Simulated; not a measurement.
A run. Input:

Input:
```yaml
crystal:
  lattice:
    - [0.0, 4.05787, 4.19698]
    - [2.35606, 0.0, 4.19698]
    - [2.35606, 4.05787, 0.0]
  atoms:
    - { symbol: Si, position: [0.6635, 0.3365, 0.6635] }
    - { symbol: Si, position: [0.3365, 0.6635, 0.3365] }
    - { symbol: Si, position: [0.5865, 0.9135, 0.5865] }
    - { symbol: Si, position: [0.9135, 0.5865, 0.9135] }
    - { symbol: Mo, position: [0.0, 0.0, 0.0] }
    - { symbol: Mo, position: [0.25, 0.25, 0.25] }
kpoints:
  mp_grid: { grid: [7, 7, 7] }
basis: { xc_grid: 2 }
hamiltonian:
  xc: pbesol
  pseudopotentials: { paw: { folder: ./paw }, kind: paw }
scf:
  occupations: { method: gaussian, width: 0.05 }
relax:
  f_tol: 0.02
  max_steps: 150
  cell: {}
output: { eigenvalues: true }
```

Output (shortened):

```
Pseudopotential: Si, paw, valence charge 4
Pseudopotential: Mo, paw, valence charge 14
Functional definition: PBEsol
Crystal: 6 atoms, lattice volume = 80.251 Å³
Basis set: ecut = 420 eV, 1565 PW (Γ), exchange–correlation on 80×72×64 points (8 copies of the dense FFT grid, shifted against one another)
Bands: 28, of which v1, the nominal top of the filled ones, is band 22 counted from 1 (21 counted from 0)
Symmetry: 8 space group operations
Space group: Fddd (ITA 70), of the structure as read, at distance tolerance 4.3e-5 Å
k-points: 64 of 343
SCF 1 converged in 7 iterations: F = -12283.992349 eV  dr2 = 2.02e-8
relax step   1: F+E_penalty+E_count = -12283.99234859 eV  Δ(F+E_penalty+E_count) = +0.000e0 eV  max|allowed force component| = 1.810e-2 eV/Å  Δτ_max = 0.0000 Å  P = -0.622 GPa  Ω = 80.251 Å³  (7 SCF iters, dr2 threshold 1.00e-7 eV, accepted)
Crystal: 6 atoms, lattice volume = 79.307 Å³
Basis set: ecut = 420 eV, 1569 PW (Γ), exchange–correlation on 80×72×64 points (8 copies of the dense FFT grid, shifted against one another)
SCF 2 converged in 6 iterations: F = -12284.080911 eV  dr2 = 1.50e-9
relax step   2: F+E_penalty+E_count = -12284.08091123 eV  Δ(F+E_penalty+E_count) = -8.856e-2 eV  max|allowed force component| = 9.055e-2 eV/Å  Δτ_max = 0.0018 Å  P = +1.383 GPa  Ω = 79.307 Å³  energy of the carried Pulay correction = +6.449e-5 eV  (6 SCF …
Crystal: 6 atoms, lattice volume = 79.546 Å³
SCF 3 converged in 6 iterations: F = -12284.116115 eV  dr2 = 9.34e-11
relax step   3: F+E_penalty+E_count = -12284.11611498 eV  Δ(F+E_penalty+E_count) = -3.520e-2 eV  max|allowed force component| = 1.093e-2 eV/Å  Δτ_max = 0.0018 Å  P = +0.161 GPa  Ω = 79.546 Å³  energy of the carried Pulay correction = +3.083e-5 eV  (6 SCF …
Crystal: 6 atoms, lattice volume = 79.546 Å³
Basis set: ecut = 420 eV, 1553 PW (Γ), exchange–correlation on 80×72×64 points (8 copies of the dense FFT grid, shifted against one another)
SCF 4 converged in 6 iterations: F = -12284.125372 eV  dr2 = 5.76e-11
relax step   4: F+E_penalty+E_count = -12284.12537203 eV  Δ(F+E_penalty+E_count) = -9.257e-3 eV  max|allowed force component| = 9.836e-3 eV/Å  Δτ_max = 0.0035 Å  P = -0.235 GPa  Ω = 79.546 Å³  energy of the carried Pulay correction = +1.518e-5 eV  (6 SCF …
Crystal: 6 atoms, lattice volume = 79.403 Å³
Basis set: ecut = 420 eV, 1557 PW (Γ), exchange–correlation on 80×72×64 points (8 copies of the dense FFT grid, shifted against one another)
SCF 5 converged in 6 iterations: F = -12284.128699 eV  dr2 = 7.22e-11
relax step   5: F+E_penalty+E_count = -12284.12869872 eV  Δ(F+E_penalty+E_count) = -3.327e-3 eV  max|allowed force component| = 1.675e-3 eV/Å  Δτ_max = 0.0027 Å  P = -0.132 GPa  Ω = 79.403 Å³  energy of the carried Pulay correction = +1.150e-5 eV  (6 SCF …
Crystal: 6 atoms, lattice volume = 79.300 Å³
Basis set: ecut = 420 eV, 1549 PW (Γ), exchange–correlation on 80×72×64 points (8 copies of the dense FFT grid, shifted against one another)
SCF 6 converged in 6 iterations: F = -12284.128690 eV  dr2 = 1.18e-12
relax step   6: F+E_penalty+E_count = -12284.12869030 eV  Δ(F+E_penalty+E_count) = +8.418e-6 eV  max|allowed force component| = 7.407e-3 eV/Å  Δτ_max = 0.0004 Å  P = +0.158 GPa  Ω = 79.300 Å³  energy of the carried Pulay correction = +2.109e-5 eV  (6 SCF …
Crystal: 6 atoms, lattice volume = 79.359 Å³
SCF 7 converged in 6 iterations: F = -12284.128725 eV  dr2 = 1.15e-12
relax step   7: F+E_penalty+E_count = -12284.12872471 eV  Δ(F+E_penalty+E_count) = -2.599e-5 eV  max|allowed force component| = 9.883e-4 eV/Å  Δτ_max = 0.0003 Å  P = -0.003 GPa  Ω = 79.359 Å³  energy of the carried Pulay correction = +1.580e-5 eV  (6 SCF iters, accepted)
Crystal: 6 atoms, lattice volume = 79.359 Å³
SCF 8 converged in 8 iterations: F = -12284.128640 eV  dr2 = 1.13e-17
relax step   8: F+E_penalty+E_count = -12284.12863983 eV  Δ(F+E_penalty+E_count) = +8.488e-5 eV  max|allowed force component| = 1.033e-3 eV/Å  Δτ_max = 0.0000 Å  P = -0.001 GPa  Ω = 79.359 Å³  stress off target by 9.80e-3 GPa  SCF on the basis re-selected at …
SCF converged after 8 iterations
Stability not checked: this state was not tested for a lower state beside it, because too few of the mixer's solves of this state at the end of the SCF gave a …
Free energy (F): -12284.128640 eV
Harris-Foulkes:  -12284.128640 eV  (|F-HF|=1.82e-12)
Internal energy: -12284.127787 eV  (E = F + TS)
E sigma→0 (E₀):  -12284.128213 eV
Entropy (-TS):   -0.000853 eV (-0.142 meV/atom)
Fermi energy:    16.363021 eV
--- Per-component energies (eV) ---
  E_band       = -82.864315
  E_kinetic    = 1027.607525
  E_local      = -2240.720320  (includes V_loc(G=0)·N_el)
  E_nonlocal   = 390.308378
  E_hartree    = 855.848982
  E_xc         = -583.896776
  E_vxc        = -642.709072  (∫ρ·V_xc dr)
  E_paw        = -8300.345078  (= ΣΔE_a)
  E_vpaw       = -329.049028  (= ΣTr[D̂ρ^β])
  E_aug_tail   = 0.000239  (compensation charges beyond the density's cutoff)
  E_ewald      = -3433.475578
  E_core_change = 0.544843  (= ΣΔE_core)
  E_smearing   = -0.000853  (= −TS)
  E_closure    = 0.000000  (closes the sum)
  Σ components = -12284.128640   (vs F -12284.128640, Δ=0.00e0)
--- Forces (eV/Å), atoms counted from 1 ---
  atom   1  Si     0.00000000     0.00103297     0.00000000
  atom   2  Si     0.00000000    -0.00103297     0.00000000
  atom   3  Si     0.00000000    -0.00103297     0.00000000
  atom   4  Si     0.00000000     0.00103297     0.00000000
  atom   5  Mo     0.00000000     0.00000000     0.00000000
  atom   6  Mo     0.00000000     0.00000000     0.00000000
  max |Σ_I F_I| component: 2.78e-17 eV/Å
--- Stress (GPa, compression-positive) ---
        0.006274       0.000000       0.000000
        0.000000      -0.000020       0.000000
        0.000000       0.000000      -0.009797
  P = ⅓ Tr σ = -0.0012 GPa (-0.012 kbar)
--- Band table (eV; the first three rows and the last of 64) ---
  k-point 0: bands = ["-44.3145", "-44.2722", "-18.6762", "-18.5568", "-18.5483", "-18.5353", "-18.4455", "-18.3677", "2.5519", "7.5267", "9.6359", "9.7519", "10.0056", "10.8549", "11.4538", "12.0662", "12.2598", "13.0615", "13.9057", "14.0610", "14.1950", …
  k-point 1: bands = ["-44.3129", "-44.2737", "-18.6727", "-18.5621", "-18.5590", "-18.5265", "-18.4444", "-18.3711", "2.8032", "7.5016", "8.7000", "9.3707", "10.1926", "11.4929", "11.8804", "12.1548", "12.7073", "13.0715", "13.5055", "13.7888", "14.0912", …
  k-point 2: bands = ["-44.3086", "-44.2777", "-18.6650", "-18.5839", "-18.5665", "-18.5116", "-18.4451", "-18.3768", "3.5197", "7.2393", "7.5507", "9.2130", "10.2931", "11.1211", "11.9521", "12.5467", "12.8945", "13.6310", "13.7345", "13.8442", "14.3821", …
  k-point 63: bands = ["-44.2942", "-44.2922", "-18.6094", "-18.5832", "-18.5693", "-18.5471", "-18.4195", "-18.4187", "4.6186", "4.6367", "8.6745", "9.5356", "10.4609", "11.4363", "12.1231", "12.3278", "12.8015", "13.1032", "14.0059", "14.0767", "15.0891", …
--- Relaxed structure (7 steps of the walk, 6 accepted, 1 SCFs on fresh bases) ---
  F+E_penalty+E_count = -12284.12863983 eV   max|allowed force component| = 1.033e-3 eV/Å   (the final SCF, on the basis selected at the relaxed cell)
  cell:  # Å, volume = 79.3587 Å³
    - [0.0, 3.978612343856531, 4.362760997453137]
    - [2.285976505202792, 0.0, 4.362760997453137]
    - [2.285976505202792, 3.978612343856531, 0.0]
  atoms:
    - { symbol: Si, position: [0.6642259237704595, 0.33577407622954053, 0.6642259237704593] }
    - { symbol: Si, position: [0.33577407622954053, 0.6642259237704595, 0.3357740762295405] }
    - { symbol: Si, position: [0.5857740762295406, 0.9142259237704594, 0.5857740762295403] }
    - { symbol: Si, position: [0.9142259237704596, 0.5857740762295404, 0.9142259237704593] }
    - { symbol: Mo, position: [0.0, 0.0, 0.0] }
    - { symbol: Mo, position: [0.25, 0.25, 0.24999999999999994] }
```

Cost: very roughly 70 core-seconds on shared cores.

The start of the workflow was typed in or built on a structure type; neither database checked (COD, Materials Project) lists it. It is not the phase usual at ambient conditions (space group No. 139). Symmetry was held in the PBEsol relaxation; whether a distortion lowers the energy is not shown. No spin polarisation was allowed. Spin–orbit coupling is left out wherever it is not named.

Potentials: the earlier of the program's two PAW sets. The files were generated under PBE; for other functionals the program regenerates the frozen cores, and for LDA and PBEsol the local potential too.

The program is a plane-wave DFT code.
